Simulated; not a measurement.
A starting guess for Cu3Pt:

```
CELL_PARAMETERS angstrom
      3.71000     0.00000     0.00000
      0.00000     3.71000     0.00000
      0.00000     0.00000     3.71000
ATOMIC_POSITIONS crystal
  Pt 0.00000 0.00000 0.00000
  Cu 0.00000 0.50000 0.50000
  Cu 0.50000 0.00000 0.50000
  Cu 0.50000 0.50000 0.00000
```

Q: What pressure does the unnamed program at the r²SCAN level (PAW) find here?

A: -3.6 GPa.

Q: Cell and atoms are relaxed under the start's symmetry. What changes?

A: The volume shrinks by 2.0 % and the energy changes by -3 meV/atom; space group Pm-3m. Structure at the end of this first relaxation, on a coarse k-mesh:
```
CELL_PARAMETERS angstrom
      3.68513     0.00000     0.00000
      0.00000     3.68513     0.00000
      0.00000     0.00000     3.68513
ATOMIC_POSITIONS crystal
  Pt 0.00000 0.00000 0.00000
  Cu 0.00000 0.50000 0.50000
  Cu 0.50000 0.00000 0.50000
  Cu 0.50000 0.50000 0.00000
```

The workflow started from an entry of the Crystallography Open Database (COD). Whether it is the stable phase at ambient conditions was not checked. Symmetry was held in the r²SCAN relaxation; its stability against distortions is not shown here. No spin polarisation was allowed. Scalar-relativistic: spin–orbit coupling is off unless named, which matters more the heavier the elements.

Potentials: the later of the program's two PAW sets.
